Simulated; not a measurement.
As2Pt:
```yaml
crystal:
  lattice:
    - [6.00938, 0.00000, 0.00000]
    - [0.00000, 6.00938, 0.00000]
    - [0.00000, 0.00000, 6.00938]
  atoms:
    - { symbol: Pt, position: [0.00000, 0.00000, 0.00000] }
    - { symbol: Pt, position: [0.50000, 0.00000, 0.50000] }
    - { symbol: Pt, position: [0.50000, 0.50000, 0.00000] }
    - { symbol: Pt, position: [0.00000, 0.50000, 0.50000] }
    - { symbol: As, position: [0.38395, 0.38395, 0.38395] }
    - { symbol: As, position: [0.11605, 0.61605, 0.88395] }
    - { symbol: As, position: [0.88395, 0.11605, 0.61605] }
    - { symbol: As, position: [0.61605, 0.88395, 0.11605] }
    - { symbol: As, position: [0.61605, 0.61605, 0.61605] }
    - { symbol: As, position: [0.88395, 0.38395, 0.11605] }
    - { symbol: As, position: [0.11605, 0.88395, 0.38395] }
    - { symbol: As, position: [0.38395, 0.11605, 0.88395] }
```

Relaxed with r²SCAN. Special points in fractions of this cell's reciprocal vectors: Γ (0.000, 0.000, 0.000); X (0.000, 0.500, 0.000); M (0.500, 0.500, 0.000); R (0.500, 0.500, 0.500); X1 (0.500, 0.000, 0.000).

List the band energies nearest the valence-band maximum at these points for plane-wave PAW r²SCAN with spin–orbit coupling.

In eV from the valence-band maximum; about four levels below and three above (degenerate sets whole), none deeper than 8.9 eV; points with the same levels are listed once.

| k | below | above |
|---|---|---|
| Γ | -0.87 -0.87 -0.87 -0.87 | 0.77 0.77 0.77 0.77 |
| X | -0.92 -0.92 -0.92 -0.92 | 1.66 1.66 1.66 1.66 |
| M | -0.54 -0.54 -0.54 -0.54 | 2.04 2.04 2.04 2.04 |
| R | -0.67 -0.67 -0.67 -0.67 -0.67 -0.67 | 0.38 0.38 0.38 0.38 0.38 0.38 |

Space group Pa-3. Symmetry was held in the r²SCAN relaxation. The run is not spin-polarised.

Potentials: the later of the program's two PAW sets.
